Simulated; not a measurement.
SiO2:
```
SiO2
1.0
    4.08141     0.00000     0.00000
    0.00000     5.04055     0.00000
    0.00000     0.00000     4.49564
Si O
4 8
Direct
  0.50000   0.34793   0.75000
  0.50000   0.65207   0.25000
  0.00000   0.15207   0.25000
  0.00000   0.84793   0.75000
  0.26840   0.61716   0.58016
  0.73160   0.38284   0.41984
  0.23160   0.88284   0.08016
  0.76840   0.11716   0.91984
  0.76840   0.88284   0.41984
  0.23160   0.11716   0.58016
  0.73160   0.61716   0.91984
  0.26840   0.38284   0.08016
```

Relaxed with PBEsol.

Question: Give the optical modes at the zone centre with their infrared activity from DFPT, plane-wave PAW PBEsol.

Answer: Transverse frequencies, without the LO–TO term; a row sums one degenerate level.

```
ω (cm⁻¹)  degeneracy  IR ((D/Å)²/amu)     activity  symmetry
--------  ----------  ---------------  -----------  --------
343                1             0.00  IR-inactive       B3g
364                1             1.54           IR       B1u
366                1             0.00  IR-inactive        Ag
388                1             0.00  IR-inactive       B3g
389                1             0.00  IR-inactive       B1g
435                1            34.07           IR       B3u
446                1             0.06           IR       B3u
479                1            65.51           IR       B2u
481                1             0.00  IR-inactive       B1g
483                1             0.00  IR-inactive        Au
491                1             0.00  IR-inactive        Ag
498                1            21.61           IR       B1u
512                1             0.00  IR-inactive       B1g
531                1             0.00  IR-inactive       B2g
535                1             0.00  IR-inactive        Au
551                1             0.00  IR-inactive        Ag
596                1             0.00  IR-inactive       B3g
608                1            64.05           IR       B1u
624                1             0.00  IR-inactive       B2g
634                1             0.00  IR-inactive       B1g
641                1            47.67           IR       B3u
661                1            35.38           IR       B2u
677                1             0.00  IR-inactive        Au
713                1             0.00  IR-inactive       B2g
715                1            13.01           IR       B3u
733                1             0.00  IR-inactive       B3g
741                1            14.93           IR       B1u
775                1             0.00  IR-inactive        Ag
778                1             0.00  IR-inactive        Au
781                1             0.31           IR       B2u
834                1             0.00  IR-inactive       B3g
860                1             0.00  IR-inactive       B1g
903                1             0.00  IR-inactive       B2g
```

Question: How high does the top mode go among those that the LO–TO term moves?

Answer: 998 cm⁻¹ for q along x, 987 cm⁻¹ for q along y, 1016 cm⁻¹ for q along z.

Space group Pbcn. The workflow started from a Materials Project entry (that database holds measured and hypothetical structures alike); the Crystallography Open Database copy checked does not list it. It is not the phase usual at ambient conditions (space group No. 92, 152, 154). Symmetry was held in the PBEsol relaxation; phonons on a q-mesh show no instability.

Potentials: the earlier of the program's two PAW sets. The files were generated under PBE; for other functionals the program regenerates the frozen cores, and for LDA and PBEsol the local potential too.
